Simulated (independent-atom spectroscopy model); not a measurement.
**Neutron scattering length density of SiS₂**

Material: SiS₂, density 2.285 g/cm³ (from a DFT-relaxed cell). Calculated from tabulated bound coherent scattering lengths (real part) and cross sections, with absorption scaled as 1/v; nuclear scattering only.

Wavelength 4 Å.

- Scattering length density: 1.47 × 10⁻⁶ Å⁻²
- Critical q: 0.00859 Å⁻¹
- Absorption coefficient: 0.0409 cm⁻¹
- Incoherent coefficient: 0.000269 cm⁻¹
- N × coherent cross section (no crystal structure): 0.0627 cm⁻¹
- 1/e length, absorption and incoherent: 243 mm
- X-ray scattering length density at Cu Kα (rₑNΣf₁, Henke): 19.7 × 10⁻⁶ Å⁻²
